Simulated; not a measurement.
Elastic constants of NbZn3: input and output

All numbers below come from DFT PBEsol, scalar-relativistic, plane waves, PAW.

Launched with:
```bash
dft run input.yaml --threads 1 --pin off --max-ram 3072MiB --backend cpu --events-out ev --progress --plain --runs-dir out
```

Input (bare energies are in eV):
```yaml
crystal:
  lattice:
    - [3.8791424487, 0.0, 0.0]
    - [0.0, 3.8791424487, 0.0]
    - [0.0, 0.0, 3.8791424487]
  atoms:
    - { symbol: Nb, position: [0.0, 0.0, 0.0] }
    - { symbol: Zn, position: [0.0, 0.5, 0.5] }
    - { symbol: Zn, position: [0.5, 0.0, 0.5] }
    - { symbol: Zn, position: [0.5, 0.5, 0.0] }
basis:
  ecutwfc: 420
kpoints:
  mp_grid: { grid: [10, 10, 10] }
hamiltonian:
  xc: pbesol
scf:
  occupations: { method: fermi_dirac, width: 0.15 }
output:
  forces: true
  stress: true
  eigenvalues: true
elastic:
  mode: relaxed_ion
  amplitude: 0.005
  stencil: two_point
```

From the output:
```
--- Elastic constants: 2 strain directions × 2 members + reference (group order 48) ---
  dense FFT box of the reference and of every strained cell: 27×27×27
  strains applied: 11, 23; error gains: componentwise 1.00 (the most a stress slope's error grows in a printed constant), spectral 1.73 (1 for all six strains in a standard setting)
  C = ∂σ_k/∂η_j (tension-positive GPa; Voigt order 11 22 33 23 13 12):
       216.964     99.447     99.447     -0.000     -0.000     -0.000
        99.447    216.964     99.447     -0.000     -0.000     -0.000
        99.447     99.447    216.964     -0.000     -0.000     -0.000
         0.000     -0.000     -0.000    100.013      0.000      0.000
        -0.000     -0.000      0.000      0.000    100.013      0.000
        -0.000     -0.000      0.000      0.000      0.000    100.013
  reference stress σ⁰ (GPa):     -0.001     -0.001     -0.001      0.000     -0.000     -0.000
  C* (energy form; C + prestress term) asymmetry max|C*_kj − C*_jk| = 7.105e-14 GPa — a small one proves nothing (zero by symmetry where the batch's group is 432, −43m or m−3m); a large one is finite-difference/SCF noise where every solve ...
  moduli (Voigt/Reuss/Hill, GPa): K = 138.62/138.62/138.62   G = 83.51/78.08/80.80   E = 202.96   ν = 0.256
  mechanically stable: yes (min eigenvalue of sym C = 100.01 GPa)
  strain η (Voigt 11):  stress-route row diagonal C_11 = 216.96 GPa, energy-path curvature d²(F+E_count+ΔE)/dδ²/Ω₀ = 216.89 GPa
         δ    σ_11 (GPa) F (eV) n_scf n_hpsi n_pw
    -5.000e-3      -1.0994      -14338.9325180      13  111521   1157   relax 0 steps, max|allowed force component| 1.89e-29 eV/Å
     5.000e-3       1.0702      -14338.9325234       9   79231   1189   relax 0 steps, max|allowed force component| 3.90e-30 eV/Å
  strain η (Voigt 23):  stress-route row diagonal C_44 = 100.01 GPa, energy-path curvature d²(F+E_count+ΔE)/dδ²/Ω₀ = 99.97 GPa
         δ    σ_23 (GPa) F (eV) n_scf n_hpsi n_pw
    -5.000e-3      -0.5001      -14338.9330577      11  133104   1165   relax 0 steps, max|allowed force component| 3.16e-29 eV/Å
     5.000e-3       0.5001      -14338.9330577       9  126586   1165   relax 0 steps, max|allowed force component| 3.39e-29 eV/Å
```

The run took 82 s on 1 thread of Arm Neoverse V2, on a shared host, peak memory 0.56 GiB.

In a metal, frequencies and elastic constants depend on the k mesh and the smearing, soft modes and shear constants most.